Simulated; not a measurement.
Input file for the program:

Input:
```yaml
crystal:
  lattice:
    - [0.0, 2.5908957287, 2.5908957287]
    - [2.5908957287, 0.0, 2.5908957287]
    - [2.5908957287, 2.5908957287, 0.0]
  atoms:
    - { symbol: Mg, position: [0.0, 0.0, 0.0] }
    - { symbol: S, position: [0.5, 0.5, 0.5] }
kpoints:
  mp_grid: { grid: [8, 8, 8] }
basis: { xc_grid: 2 }
hamiltonian:
  xc: pbesol
  pseudopotentials: { paw: { folder: ./paw }, kind: paw }
scf:
  occupations: { method: fixed }
output:
  optics: { e_range: [0.0, 15.0], de: 0.05, sigma: 0.1, bands: { spectra_wanted_up_to: 12 eV } }
```

Output (shortened):

```
output.optics: the spectra are integrated over the Brillouin zone by k·p interpolation around the k-points, where levels, occupations, output.optics.sigma and …
Pseudopotentials: kind: paw
Pseudopotential: Mg, paw, valence charge 10
Pseudopotential: S, paw, valence charge 6
Functional definition: PBEsol
Crystal: 2 atoms, lattice volume = 34.784 Å³
Basis set: ecut = 420 eV, 645 PW (Γ), exchange–correlation on 50×50×50 points (8 copies of the dense FFT grid, shifted against one another)
Bands: 12, of which v1, the nominal top of the filled ones, is band 8 counted from 1 (7 counted from 0)
Symmetry: 48 space group operations
Space group: Fm-3m (ITA 225), of the structure as read, at distance tolerance 3.3e-5 Å
k-points: 29 of 512
PAW frozen core: Mg, regenerated for the run's functional, and the local potential with it
PAW frozen core: S, regenerated for the run's functional, and the local potential with it
Initial density: superposition of atomic densities (chi_scale 0.1, normalization cell, long waves kept (reshape's long-wave potential 0.00 eV rms))
Initial wavefunctions: pseudopotential atomic-orbital guess
Eigensolver: davidson
Functional: x = pbesol(κ = 0.804, μ = 0.12345679012345678), c = pbesol(β = 0.046)
SCF iter   1: F=—  HF=-2799.923948 eV  |F-HF|=—  |Δ(HF+E_count)|=         —  Δρ=3.36e-2  dr2=2.51e-1  ethr=3.10e-3  ⟨swp⟩=4.9  Hψ=1913  notcnv=0  defer=49
all-band conjugate gradients solve this SCF's bands
preconditioner: auto → none
SCF iter   2: F=—  HF=-2799.903662 eV  |F-HF|=—  |Δ(HF+E_count)|=   2.03e-2  Δρ=1.37e-2  dr2=3.37e-2  ethr=1.57e-3  ⟨swp⟩=3.0  Hψ=838  notcnv=0  defer=52
SCF iter   3: F=—  HF=-2799.917226 eV  |F-HF|=—  |Δ(HF+E_count)|=   1.36e-2  Δρ=3.26e-3  dr2=3.46e-3  ethr=2.10e-4  ⟨swp⟩=3.0  Hψ=606  notcnv=0  defer=52
SCF iter   4: F=—  HF=-2799.918197 eV  |F-HF|=—  |Δ(HF+E_count)|=   9.72e-4  Δρ=5.94e-4  dr2=6.39e-5  ethr=2.16e-5  ⟨swp⟩=2.0  Hψ=512  notcnv=0  defer=52
SCF iter   5: F=—  HF=-2799.918257 eV  |F-HF|=—  |Δ(HF+E_count)|=   5.97e-5  Δρ=7.01e-5  dr2=9.25e-7  ethr=3.99e-7  ⟨swp⟩=2.5  Hψ=526  notcnv=0  defer=51
SCF iter   6: F=—  HF=-2799.918256 eV  |F-HF|=—  |Δ(HF+E_count)|=   8.60e-7  Δρ=4.30e-6  dr2=8.23e-9  ethr=5.78e-9  ⟨swp⟩=2.6  Hψ=517  notcnv=0
SCF iter   7: F=—  HF=-2799.918256 eV  |F-HF|=—  |Δ(HF+E_count)|=  4.01e-10  Δρ=2.37e-7  dr2=1.07e-11  ethr=5.14e-11  ⟨swp⟩=2.2  Hψ=493  notcnv=0
SCF iter   8: F=-2799.918256 eV  HF=-2799.918256 eV  |F-HF|=4.55e-13  |Δ(HF+E_count)|=  2.50e-11  Δρ=2.47e-8  dr2=3.66e-13  ethr=1.00e-12  ⟨swp⟩=5.2  Hψ=1420  notcnv=0
SCF 1 converged in 8 iterations: F = -2799.918256 eV  dr2 = 3.66e-13
NSCF: frozen V_eff on 29 k-points
Optics k sum: 0 of 29 k-points
Optics k sum: 2 of 29 k-points
Optics k sum: 3 of 29 k-points
Optics k sum: 5 of 29 k-points
Optics k sum: 6 of 29 k-points
Optics k sum: 8 of 29 k-points
Optics k sum: 9 of 29 k-points
Optics k sum: 11 of 29 k-points
Optics k sum: 12 of 29 k-points
Optics k sum: 14 of 29 k-points
Optics k sum: 15 of 29 k-points
Optics k sum: 16 of 29 k-points
Optics k sum: 18 of 29 k-points
Optics k sum: 19 of 29 k-points
Optics k sum: 21 of 29 k-points
Optics k sum: 22 of 29 k-points
Optics k sum: 24 of 29 k-points
Optics k sum: 25 of 29 k-points
Optics k sum: 27 of 29 k-points
Optics k sum: 28 of 29 k-points
Optics k sum: 29 of 29 k-points
Optics k sum: 0 of 29 k-points
Optics k sum: 2 of 29 k-points
Optics k sum: 3 of 29 k-points
Optics k sum: 5 of 29 k-points
Optics k sum: 6 of 29 k-points
Optics k sum: 8 of 29 k-points
Optics k sum: 9 of 29 k-points
Optics k sum: 11 of 29 k-points
Optics k sum: 12 of 29 k-points
Optics k sum: 14 of 29 k-points
Optics k sum: 15 of 29 k-points
Optics k sum: 16 of 29 k-points
Optics k sum: 18 of 29 k-points
Optics k sum: 19 of 29 k-points
Optics k sum: 21 of 29 k-points
Optics k sum: 22 of 29 k-points
Optics k sum: 24 of 29 k-points
Optics k sum: 25 of 29 k-points
Optics k sum: 27 of 29 k-points
Optics k sum: 28 of 29 k-points
Optics k sum: 29 of 29 k-points
output.optics: what the bands over the 19 summed would add to eps1, eps2 and the energy-loss function is held between a lower and an upper bound (5 Lanczos …
SCF converged after 8 iterations
Free energy (F): -2799.918256 eV
Harris-Foulkes:  -2799.918256 eV  (|F-HF|=4.55e-13)
Internal energy: -2799.918256 eV  (E = F + TS)
E sigma→0 (E₀):  -2799.918256 eV
Fermi energy:    6.450182 eV
--- Per-component energies (eV) ---
  E_band       = -329.018033
  E_kinetic    = 178.380791
  E_local      = -1757.869404  (includes V_loc(G=0)·N_el)
  E_nonlocal   = 229.832065
  E_hartree    = 596.163402
  E_xc         = -115.973113
  E_vxc        = -118.867177  (∫ρ·V_xc dr)
  E_paw        = -882.500292  (= ΣΔE_a)
  E_vpaw       = -52.820949  (= ΣTr[D̂ρ^β])
  E_aug_tail   = -0.000149  (compensation charges beyond the density's cutoff)
  E_ewald      = -1048.072369
  E_core_change = 0.120812  (= ΣΔE_core)
  E_smearing   =  0.000000  (= −TS)
  E_closure    =  0.000000  (closes the sum)
  Σ components = -2799.918256   (vs F -2799.918256, Δ=0.00e0)
  [band-id]    e_kinetic+e_local+e_nonlocal+2·e_hartree+e_vxc+e_vpaw+e_augmentation_tail = -329.018019   (vs E_band -329.018033, Δ=1.41e-5)
--- Band table (eV; the first three rows and the last of 29) ---
  k-point 0: bands = ["-67.8395", "-34.7803", "-34.7803", "-34.7803", "-6.3007", "6.4502", "6.4502", "6.4502", "10.1419", "14.2542", "14.2542", "14.2542"]
  k-point 1: bands = ["-67.8394", "-34.7814", "-34.7804", "-34.7804", "-6.1440", "5.3745", "6.3449", "6.3449", "10.9456", "13.9442", "14.5088", "14.5088"]
  k-point 2: bands = ["-67.8393", "-34.7839", "-34.7808", "-34.7808", "-5.7191", "3.5748", "6.1161", "6.1161", "11.3192", "14.1638", "14.1638", "14.7097"]
  k-point 28: bands = ["-67.8390", "-34.7849", "-34.7849", "-34.7831", "-4.5076", "3.1219", "3.1219", "4.0265", "11.6966", "14.2804", "14.2804", "14.4565"]
  band table: 12 of 12 bands, residual norms ≤ 1.0e-3 eV
```

Cost: roughly 8 core-seconds on shared cores.

Symmetry was held in the PBEsol relaxation; phonons on a q-mesh show no instability.

Potentials: the earlier of the program's two PAW sets. The files were generated under PBE; for other functionals the program regenerates the frozen cores, and for LDA and PBEsol the local potential too.

The program is a plane-wave DFT code.
